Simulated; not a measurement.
With PBEsol in a plane-wave PAW code, La in the dhcp (α-La type) structure (P6_3/mmc) relaxes to a = 3.649 Å, c = 11.757 Å.

Electronic character: metallic (no gap).

The PBEsol relaxation kept the symmetry of its start. Axis ratios of metals converge slowly with the k-mesh, so a and c are less sure than the volume. Spin–orbit coupling is left out wherever it is not named.

Potentials: the earlier of the program's two PAW sets. The files were generated under PBE; for other functionals the program regenerates the frozen cores, and for LDA and PBEsol the local potential too.
